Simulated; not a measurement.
CdTe:
```
CdTe
1.0
    4.67495     0.00000     0.00000
   -2.33748     4.04863     0.00000
    0.00000     0.00000     7.66494
Cd Te
2 2
Direct
  0.66667   0.33333   0.50022
  0.33333   0.66667   0.00022
  0.33333   0.66667   0.37478
  0.66667   0.33333   0.87478
```

Relaxed with PBE. Special points in fractions of this cell's reciprocal vectors: Γ (0.000, 0.000, 0.000); M (0.500, 0.000, 0.000); K (0.333, 0.333, 0.000); A (0.000, 0.000, 0.500); L (0.500, 0.000, 0.500); H (0.333, 0.333, 0.500).

**Question.** List the band energies nearest the valence-band maximum at these points for plane-wave PAW PBE.

**Answer.** In eV from the valence-band maximum; about four levels below and three above (degenerate sets whole), none deeper than 8.9 eV; points with the same levels are listed once.

| k | below | above |
|---|---|---|
| Γ | -0.71 -0.71 -0.06 0.00 0.00 | 0.62 1.60 4.59 4.59 |
| M | -2.43 -1.66 -1.26 -0.70 | 2.49 2.58 4.14 |
| K | -2.71 -1.74 -1.74 -1.58 | 3.50 3.94 3.94 |
| A | -0.38 -0.38 -0.38 -0.38 | 1.93 1.93 5.02 5.02 5.02 5.02 |
| L | -1.28 -1.28 -1.23 -1.23 | 2.25 2.25 3.88 3.88 |
| H | -2.21 -2.21 -1.04 -1.04 | 2.85 2.85 5.08 5.08 |

Space group P6_3mc (wurtzite). The workflow started from a Materials Project entry (that database holds measured and hypothetical structures alike); the Crystallography Open Database copy checked does not list it. It is not the phase usual at ambient conditions (space group No. 216). The PBE relaxation kept the symmetry of its start; its stability against distortions is not shown here. Spin–orbit coupling is left out wherever it is not named.

Potentials: the later of the program's two PAW sets.
